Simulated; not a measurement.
## Zr started on a Si site next to a N vacancy in β-Si3N4, 41 atoms, charge 0

Level of theory: DFT, PBEsol, PAW, plane waves.

Command:

```sh
dft run in.yaml --threads 4 --pin off --max-ram 42750MiB --runs-dir r --events-out ev --progress --plain --backend cuda --devices 0, --max-vram 37GiB
```

The input less its lattice and atoms (starting moments on atoms near the defect: 1 μB in all):

```yaml
crystal:
  symmetry: { detect: false }
kpoints:
  mp_grid: { grid: [1, 1, 1], shift: [0.25, 0.25, 0.25] }
hamiltonian:
  xc: pbesol
magnetization:
  spin_polarized: true
scf:
  occupations: { method: fermi_dirac, width: 0.01 }
relax:
  f_tol: 0.03
  max_steps: 80
  escape_saddle: false
  adjacent_minimum: "off"
output:
  forces: true
  eigenvalues: true
  populations: true
```

Start:

```xyz
41
Lattice="7.6247 0.0000 0.0000 -3.8124 6.6032 0.0000 0.0000 0.0000 8.7313" Properties=species:S:1:pos:R:3 pbc="T T T"
Si   -1.6004    5.0721    0.7215
Si   -1.5673    5.0644    3.6386
Si   -1.5979    5.0582    6.5698
Si    0.1974    2.6922    0.7208
Si    0.2516    2.6549    6.5434
Si    1.3708    5.4279    0.7564
Si    1.3540    5.4666    3.6034
Si    1.3496    5.4477    6.5581
Si    5.4097    1.5322    2.1735
Si    5.4291    1.5692    5.0944
Si    5.3932    1.5307    7.9917
Si    3.5876    3.8958    2.1776
Si    3.5726    3.9341    5.1026
Si    3.5954    3.9325    8.0121
Si    2.4325    1.1492    2.2035
Si    2.4392    1.1775    5.0990
Si    2.4596    1.1450    8.0267
Zr    0.2051    2.6946    3.6116
N     0.0310    4.4215    0.7663
N     0.0142    4.4322    6.5465
N     3.8271    2.1968    2.1803
N     3.7939    2.2119    5.0605
N     3.8110    2.1955    7.9693
N     2.3969    0.1598    0.7078
N     2.4093    0.1840    3.6446
N     2.4034    0.1667    6.5268
N     6.2342    1.9740    0.7373
N     6.2650    1.9866    3.6077
N     6.2565    1.9950    6.5496
N     2.7894    4.4565    0.7040
N     2.7678    4.3904    3.6382
N     2.8087    4.4296    6.5852
N     1.3819    6.4065    2.2072
N     1.4248    6.4041    5.1048
N     1.3733    6.3916    8.0335
N    -2.4547    4.6421    2.1985
N    -2.4240    4.5995    5.1142
N    -2.4420    4.5660    7.9856
N     1.0483    2.1739    2.2157
N     1.0230    2.1878    5.0932
N     1.0138    2.1730    8.0419
```

Steps:

```tsv
step	energy less the first (eV)	largest force component (eV/Å)
start	0.000	14.233
1	-4.247	5.617
2	-5.339	2.148
3	-5.537	0.431
4	-5.565	0.268
5	-5.571	0.050
6	-5.572	0.029
```

A structure on the way, about -5.54 eV from the start:

```xyz
41
Lattice="7.6247 0.0000 0.0000 -3.8124 6.6032 0.0000 0.0000 0.0000 8.7313" Properties=species:S:1:pos:R:3 pbc="T T T"
Si   -1.6220    5.0419    0.7454
Si   -1.5770    5.0469    3.6414
Si   -1.6218    5.0394    6.5393
Si    0.2226    2.6228    0.7037
Si    0.2260    2.6183    6.5771
Si    1.3661    5.4422    0.7435
Si    1.3163    5.5488    3.6375
Si    1.3619    5.4448    6.5400
Si    5.4219    1.5723    2.1958
Si    5.4230    1.5719    5.0832
Si    5.3872    1.5181    8.0044
Si    3.5580    3.9068    2.1828
Si    3.5590    3.9108    5.0987
Si    3.5786    3.9072    8.0049
Si    2.4719    1.1171    2.1682
Si    2.4780    1.1162    5.1157
Si    2.4517    1.1187    8.0073
Zr    0.3658    3.1271    3.6398
N    -0.0081    4.3548    0.8490
N    -0.0090    4.3525    6.4428
N     3.8139    2.2067    2.1679
N     3.8148    2.2102    5.0990
N     3.8011    2.1943    7.9999
N     2.4673    0.1511    0.7164
N     2.4465    0.1976    3.6406
N     2.4699    0.1503    6.5669
N     6.2399    1.9816    0.7137
N     6.2091    2.0159    3.6399
N     6.2406    1.9822    6.5660
N     2.7612    4.4118    0.7183
N     2.6692    4.3418    3.6411
N     2.7608    4.4137    6.5619
N     1.4413    6.4347    2.1601
N     1.4394    6.4342    5.1206
N     1.3658    6.3758    8.0078
N    -2.5121    4.6775    2.1864
N    -2.5093    4.6779    5.0980
N    -2.4396    4.5927    8.0075
N     1.0845    2.1153    2.0598
N     1.0859    2.1094    5.2227
N     1.0340    2.1362    8.0087
```

End:

```xyz
41
Lattice="7.6247 0.0000 0.0000 -3.8124 6.6032 0.0000 0.0000 0.0000 8.7313" Properties=species:S:1:pos:R:3 pbc="T T T"
Si   -1.6194    5.0378    0.7436
Si   -1.5850    5.0558    3.6396
Si   -1.6203    5.0397    6.5379
Si    0.2223    2.6191    0.7020
Si    0.2215    2.6187    6.5802
Si    1.3662    5.4440    0.7409
Si    1.3258    5.5603    3.6409
Si    1.3651    5.4446    6.5418
Si    5.4186    1.5686    2.1932
Si    5.4178    1.5682    5.0881
Si    5.3875    1.5172    8.0063
Si    3.5570    3.9054    2.1804
Si    3.5574    3.9060    5.0999
Si    3.5818    3.9083    8.0057
Si    2.4752    1.1155    2.1595
Si    2.4732    1.1173    5.1210
Si    2.4441    1.1170    8.0061
Zr    0.3597    3.1104    3.6401
N    -0.0073    4.3514    0.8581
N    -0.0090    4.3517    6.4250
N     3.8145    2.2053    2.1647
N     3.8136    2.2058    5.1153
N     3.7974    2.1932    8.0057
N     2.4625    0.1467    0.7137
N     2.4333    0.2000    3.6406
N     2.4626    0.1485    6.5668
N     6.2411    1.9763    0.7145
N     6.1996    1.9994    3.6413
N     6.2405    1.9755    6.5674
N     2.7703    4.4286    0.7193
N     2.6746    4.3590    3.6406
N     2.7689    4.4280    6.5614
N     1.4237    6.4371    2.1559
N     1.4226    6.4367    5.1263
N     1.3619    6.3751    8.0071
N    -2.5048    4.6616    2.1869
N    -2.5038    4.6621    5.0937
N    -2.4334    4.5872    8.0058
N     1.1167    2.1355    2.0423
N     1.1119    2.1358    5.2371
N     1.0281    2.1353    8.0066
```

Self-consistency was reached.

Time: 6.9 s of wall time on one NVIDIA H100 with 4 processor threads, on a host shared with other runs; peak host memory 1.4 GiB.

How much energy did the relaxation gain, and which atom moved most?

5.57 eV in 6 steps, from a start with small random displacements; atom 18 (Zr) moved 0.44 Å, the median atom 0.04 Å (drift of the whole cell removed).

The moment started at 1 μB and ended at 1.0 μB; no other spin state is shown. The one k point has no symmetry partners, which can distort the end along one axis.
